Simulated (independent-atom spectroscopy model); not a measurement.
## Cs₂TlVF₆: ion backscattering

Material: Cs₂TlVF₆, density 5.358 g/cm³ (from a cell in the Crystallography Open Database). Calculated for a thin film: kinematic factor at the mean atomic weight, Rutherford cross section in the laboratory frame with L'Ecuyer screening, area = atoms × cross section. Energy loss, isotope splitting and nuclear resonances are left out, resolution is ideal, and atoms about as light as the ion give no peak.

Conditions: 2 MeV ⁴He ions, scattering angle 160°.

```
energy (keV)  assignment  relative intensity  kinematic factor  cross section (b/sr)
         872           F                 6.9            0.4360                 0.102
        1474           V                 8.1            0.7368                 0.718
        1779          Cs                92.8            0.8897                  4.12
        1854          Tl               100.0            0.9268                  8.87
```
